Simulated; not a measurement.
B$_{6}$P:
```xyz
14
Lattice="2.9898 1.7262 3.9432 -2.9898 1.7262 3.9432 0.0000 -3.4524 3.9432" Properties=species:S:1:pos:R:3 pbc="T T T"
B     -1.5954     0.9211     4.2797
B      1.5954    -0.9211     7.5501
B      0.0000    -1.8422     4.2797
B      0.0000     1.8422     7.5501
B      1.5954     0.9211     4.2797
B     -1.5954    -0.9211     7.5501
B     -0.9382     0.5417     1.3884
B      0.9382    -0.5417    10.4413
B      0.0000    -1.0833     1.3884
B      0.0000     1.0833    10.4413
B      0.9382     0.5417     1.3884
B     -0.9382    -0.5417    10.4413
P      0.0000     0.0000     4.7928
P      0.0000     0.0000     7.0370
```

This is the r²SCAN-relaxed structure.

Question: All from DFT-r²SCAN with PAW potentials, unless another level is named. Predict the electron effective mass.

Answer: 0.19, 0.52, 1.0 mₑ (principal values).

Question: Next, the smallest direct gap on the standard path?

Answer: 2.74 eV.

Question: What about the HSE06 gap on the r²SCAN cell?

Answer: 3.22 eV.

Question: Next, the conduction-band minimum?

Answer: at L (3 equivalent valleys).

Question: And the valence-band maximum?

Answer: at T.

Space group R-3m. The workflow started from a Materials Project entry (that database holds measured and hypothetical structures alike); the Crystallography Open Database copy checked does not list it. Whether it is the stable phase at ambient conditions was not checked. Symmetry was held in the r²SCAN relaxation; whether a distortion lowers the energy is not shown.

Potentials: the later of the program's two PAW sets.
